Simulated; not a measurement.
YN (rock salt, Fm-3m) at seven volumes, DFT-r²SCAN with PAW potentials, scaled uniformly. One row is withheld.

| V (Å³/atom) | P (GPa) | gap on the k-mesh (eV) |
|---|---|---|
| 13.348 | 19.45 | 0.40 |
| 13.788 | 11.93 | 0.47 |
| 14.228 | 5.50 | 0.53 |
| 14.669 | -0.01 | 0.58 |
| 15.109 | -4.72 | 0.63 |
| 15.549 | -8.75 | 0.67 |
| 15.989 | ? | ? |

Fit the shown pressures and predict the withheld one.

P = (3/2)B₀(x^(7/2) − x^(5/2))[1 + (3/4)(B′ − 4)(x − 1)] with x = (V₀/V)^(2/3). Least squares on the six rows gives V₀ = 14.668 Å³/atom, B₀ = 169 GPa, B′ = 4.16. At V = 15.989, x = 0.9441 and P = -12.18 GPa. The run itself gave -12.21 GPa.

Do the same for the gap.

A parabola in y = ln(V/V₀) gives E_g = 0.58 + (1.7)y + (-3)y² eV; at y = 0.0862 that is 0.71 eV. The run gave 0.71 eV.

Symmetry was held in the r²SCAN relaxation. No spin polarisation was allowed. Scalar-relativistic: spin–orbit coupling is off unless named, which matters more the heavier the elements.

Potentials: the later of the program's two PAW sets.
